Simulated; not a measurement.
CaGaGeH in space group P3m1 (No. 156; Ca on 1b, Ga on 1a, Ge on 1c, H on 1a) under volume change, PBE (plane waves, PAW), shape and atoms relaxed at each volume.

| V (Å³/atom) | E − E(relaxed) (meV/atom) | P (GPa) |
|---|---|---|
| 16.278 | 24.6 | 5.30 |
| 16.815 | 10.4 | 3.27 |
| 17.352 | 2.5 | 1.51 |
| 17.888 | 0.0 | 0.00 |
| 18.425 | 2.3 | -1.31 |
| 18.962 | 8.6 | -2.44 |
| 19.498 | 18.4 | -3.41 |

Task: What does a third-order Birch–Murnaghan fit give for V₀, B₀ and B′?

Result: V₀ = 17.89 Å³/atom, B₀ = 46.8 GPa, B′ = 3.9.

The workflow started from a Materials Project entry (that database holds measured and hypothetical structures alike); the Crystallography Open Database files this formula in space group No. 156, but the cells were not matched. Whether it is the stable phase at ambient conditions was not checked. The cell was relaxed with PBE under the symmetry of its start; whether a distortion lowers the energy is not shown.

Potentials: the later of the program's two PAW sets.
